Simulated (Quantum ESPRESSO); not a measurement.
**Electric field gradients in Al2ZnS4**

```
Al2ZnS4
1.0
    0.00000     5.00432     5.00432
    5.00432     0.00000     5.00432
    5.00432     5.00432     0.00000
Al Zn S
4 2 8
Direct
  0.12500   0.12500   0.62500
  0.12500   0.62500   0.12500
  0.12500   0.12500   0.12500
  0.62500   0.12500   0.12500
  0.75000   0.75000   0.75000
  0.50000   0.50000   0.50000
  0.34686   0.88438   0.88438
  0.36562   0.36562   0.90314
  0.88438   0.34686   0.88438
  0.36562   0.36562   0.36562
  0.88438   0.88438   0.88438
  0.36562   0.90314   0.36562
  0.88438   0.88438   0.34686
  0.90314   0.36562   0.36562
```
The cell comes from the Materials Project (a computed structure). It is Al2ZnS4 in Fd-3m; whether this form has been observed was not checked. Stability against distortions was not tested.

Computed: field gradients by PBE PAW (JTH datasets; density from pw.x of a modified build of Quantum ESPRESSO, gradients reconstructed from it by a script), 20 Ha, k-mesh 4×4×4 through Γ.

```
site                              site symmetry  Vzz (a.u.)   η_Q  ∣C_Q∣ (MHz)
--------------------------------  -------------  ----------  ----  -----------
Al (atoms 1, 2, 3, 4)                       -3m      -0.032  0.00  1.10 (²⁷Al)
Zn (atoms 5, 6)                            -43m           0     –     0 (⁶⁷Zn)
S (atoms 7, 8, 9, 10, 11, 12, …)             3m       0.301  0.00   4.79 (³³S)
```

Quadrupole moments taken as inputs (sizes, barn, from the tables of PySCF and pymatgen): ²⁷Al 0.1466, ⁶⁷Zn 0.15, ³³S 0.0678.

Convention: |Vzz| is the largest principal value, η_Q = (Vxx − Vyy)/Vzz, |C_Q| = |eQVzz/h|. Cores are frozen. Against all-electron runs on small test molecules, this scheme's |Vzz| missed by −7 % on Al, −3 % on S. Static lattice: thermal averaging is not included.
